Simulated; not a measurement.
# Sc started on a Pb site and a Pb vacancy, 10.19 Å apart on the ideal sites in cubic perovskite CsPbBr3, 39 atoms, charge 0

All numbers come from an electronic-structure code (PAW, plane waves, no spin–orbit coupling) at the single k point (¼, ¼, ¼) without its symmetry partners. The atoms were relaxed with PBEsol in a fixed cell; other functionals are single points on those atoms unless said otherwise. The valence top and gap of the host come from its small cell on a dense mesh, with the band extrema sought between the mesh points, lined up by the mean potential, PBEsol gap 1.44 eV, r²SCAN gap 1.91 eV.

Relaxed structure:

```
Cs Sc Pb Br
1.0
    11.76333    0.00000    0.00000
     0.00000   11.76333    0.00000
     0.00000    0.00000   11.76333
Cs Sc Pb Br
8 1 6 24
Direct
  0.97670 0.97919 0.98011
  0.97868 0.97588 0.52412
  0.97523 0.52197 0.97962
  0.97836 0.52732 0.52103
  0.51994 0.97846 0.97418
  0.51947 0.97652 0.52619
  0.52599 0.51875 0.97747
  0.52274 0.52176 0.51988
  0.24891 0.24972 0.24962
  0.24961 0.25001 0.75078
  0.25035 0.74682 0.25000
  0.24996 0.74962 0.75045
  0.74529 0.24997 0.24980
  0.74983 0.24971 0.74959
  0.74991 0.75028 0.25014
  0.24976 0.25119 0.01988
  0.25178 0.25215 0.47800
  0.24440 0.75235 0.00126
  0.24409 0.74966 0.49931
  0.75212 0.25862 0.00077
  0.74594 0.25398 0.49885
  0.75491 0.74513 0.00341
  0.75469 0.74613 0.49722
  0.02223 0.25064 0.24950
  0.00081 0.23807 0.75036
  0.00096 0.74954 0.25426
  0.00314 0.75715 0.74726
  0.48005 0.25253 0.24780
  0.49884 0.24775 0.75250
  0.49903 0.74744 0.25956
  0.49689 0.75206 0.74457
  0.25214 0.02250 0.24928
  0.25912 0.00083 0.74915
  0.25081 0.48034 0.24838
  0.25274 0.49889 0.74862
  0.75163 0.00120 0.24007
  0.74360 0.00284 0.75701
  0.74930 0.49924 0.24789
  0.74624 0.49659 0.75211
```

Chemical potentials μ are those of reference phases of the elements at zero temperature by the same functional (the usual solids, diamond for C, grey Sn, and the molecules H2, N2, O2, F2, Cl2, Br2 and S8).

| functional | E(defect) − E(host) − Σ nμ + q·E_VBM (eV) | monopole (eV) | alignment (eV) | formation energy at E_F = VBM (eV) | moment (μB) | wall time, shared host |
| --- | --- | --- | --- | --- | --- | --- |
| PBEsol | -0.24 | 0.00 | 0.00 | -0.24 | 1.0 | 11 s on NVIDIA GB200 (relaxation) |

Question: Estimate the formation energy and moment that r²SCAN gives on these atoms.

Answer: -0.41 eV at E_F = VBM, moment 1.0 μB.

r²SCAN one-electron levels near the gap (the ten most localised at most), from the host's valence top:

```
level (eV)  spin  filling  atoms sharing it  element of the atom with most weight
      1.65    up     0.00               1.5                                    Sc
      1.65    up     0.00               1.5                                    Sc
      1.65    up     0.00               1.5                                    Sc
      1.65  down     0.00               1.5                                    Sc
      1.65  down     0.00               1.5                                    Sc
      1.65  down     0.00               1.5                                    Sc
      1.87    up     0.00               6.2                                    Sc
      1.88    up     0.00               5.9                                    Sc
      1.88  down     0.00               6.2                                    Sc
      1.89  down     0.00               5.8                                    Sc
```

PBEsol tends to spread a hole over several anions where a hybrid would trap it on one, and single points on PBEsol atoms lack that distortion.

All elements are taken at their own reference at once; growth conditions shift these energies, within the limits that competing phases set.

The ideal cubic host may itself distort, and that gain is in these energies.

One k point and a cell of this size can leave errors of several tenths of an eV in such numbers.
